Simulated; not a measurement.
## Property card for Mn

Mn:
```
CELL_PARAMETERS angstrom
     -1.36211     1.36211     1.36211
      1.36211    -1.36211     1.36211
      1.36211     1.36211    -1.36211
ATOMIC_POSITIONS crystal
  Mn 0.00000 0.00000 0.00000
```

Space group Im-3m (No. 229), bcc (W type); conventional cell a = b = c = 2.724 Å, α = β = γ = 90.00°.

Method: LDA in a plane-wave PAW code. Geometry: relaxed at this level of theory. Other levels are named where they apply.

Cell and energy:

- Volume per atom = 10.11 Å³
- Density = 9.02 g/cm³

Electronic structure:

Electronic character: metallic (no gap)
Density of states at the Fermi level: 2.1 states/eV per atom (mean over ±0.08 eV)

Magnetism:

* **Magnetic order**: non-magnetic (starting moments vanished)

Mechanics:

- Bulk modulus (Birch–Murnaghan fit): 329 GPa
- Pressure derivative B′: 4.4
- Elastic constants (relaxed ions, GPa): C11 = 352, C12 = 319, C44 = 140
- Mechanical stability: stable (all eigenvalues of C positive)
- Hill bulk and shear moduli: 330 and 63.1 GPa
- Young's modulus: 178 GPa
- Poisson's ratio: 0.41
- Debye temperature from the elastic constants: 413 K

This is a known high-temperature phase of the composition, computed here at zero pressure and temperature. The cell was relaxed with LDA under the symmetry of its start; whether a distortion lowers the energy is not shown. The workflow began spin-polarised and lost its moments. The cell computed holds one magnetic atom, so no antiferromagnetic order was within reach. The volume moved by -31 % from the start of the relaxation. The volume fell by over 15 % from the filed cell, which may lack light atoms or belong to other conditions. As this level gives no gap, shear constants depend on the k-mesh and smearing (Fermi–Dirac, 0.1 eV here). On the denser mesh and wider smearing of the elastic run this cell carries a stress of 0.6 GPa.

Potentials: the later of the program's two PAW sets.
